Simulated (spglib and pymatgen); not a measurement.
**OsO2: one structure**

A powder of OsO₂ is tetragonal.

Simulated powder pattern, Cu Kα, λ = 1.54184 Å (kinematic, ideal powder, no thermal factors, no anomalous dispersion; the 18 strongest lines at most, above 1 %, up to 2θ = 90°):

```
2θ (°)  I/Imax (%)
------  ----------
28.18           99
34.38          100
40.00          1.6
40.28           29
53.97           70
57.43          8.8
58.28           15
65.18           19
65.97           17
69.44           19
72.47           11
83.45           17
86.32           10
87.04          4.6
```

Q: Assign Miller indices and find the cell.

A: Centring P, a = 4.478 Å, b = 4.478 Å, c = 3.209 Å, α = 90.00°, β = 90.00°, γ = 90.00°. Lines: 28.18° (110), 34.38° (101), 40.00° (111), 40.28° (200), 53.97° (211), 57.43° (002), 58.28° (220), 65.18° (112), 65.97° (310), 69.44° (301), 72.47° (202), 83.45° (321), 86.32° (222), 87.04° (400). The structure behind the pattern has space group P4₂/mnm (No. 136); the lines alone need not fix it.

Structure: Materials Project mp-996, relaxed with DFT. (spglib and pymatgen; tolerance 0.01 Å.)
